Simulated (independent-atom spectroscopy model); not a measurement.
Calculated thin-foil intensities (RBEB ionisation, xraylib yields and rates) for an ideal detector. Only a fixed set of main lines is modelled (Kα, Kβ; from Sc Lℓ, Lη, Lα, Lβ1-4,6,15, Lγ1-3; from Gd Mα and Mβ, which are rough), and Siegbahn partners within 80 eV are merged at their weighted mean. Lines under 0.5 % are left out. Conditions: 200 keV beam, spectrum up to 20 keV.

Task: Every element of the compound shows at least one peak. Which elements are present, and in what ratio?

```tsv
energy (keV)	relative intensity
1.204	4.5
1.245	1.7
1.379	100.0
1.419	42.8
1.490	5.9
3.188	1.3
3.313	32.7
3.590	3.8
3.604	35.0
3.844	15.3
3.915	5.9
3.954	1.2
4.101	4.4
4.349	2.0
4.465	30.4
4.600	1.2
4.827	13.6
4.897	5.3
5.157	4.8
5.531	2.2
5.804	1.2
11.208	75.6
12.494	11.3
12.652	0.62
```

In this model the signal per atom, relative to the largest, is 0.951 for the peak at 1.379, 1.00 for the peak at 3.604, 0.933 for the peak at 3.313, 0.868 for the peak at 4.465.

Result: KBaSbSe₃. Assignments: 1.204 Se Lℓ, 1.245 Se Lη, 1.379 Se Lα1,2, 1.419 Se Lβ1, 1.490 Se Lβ3,4, 3.188 Sb Lℓ, 3.313 K Kα1,2, 3.590 K Kβ1,3, 3.604 Sb Lα1,2, 3.844 Sb Lβ1, 3.915 Sb Lβ3,4, 3.954 Ba Lℓ, 4.101 Sb Lβ2,15, 4.349 Sb Lγ1, 4.465 Ba Lα1,2, 4.600 Sb Lγ2,3, 4.827 Ba Lβ1, 4.897 Ba Lβ3,4, 5.157 Ba Lβ2,15, 5.531 Ba Lγ1, 5.804 Ba Lγ2,3, 11.208 Se Kα1,2, 12.494 Se Kβ1,3, 12.652 Se Kβ2. Intensity over signal per atom gives Se 100.0/0.951 ≈ 110, Sb 35.0/1.00 ≈ 35, K 32.7/0.933 ≈ 35, Ba 30.4/0.868 ≈ 35, in the ratio 3 : 1 : 1 : 1.
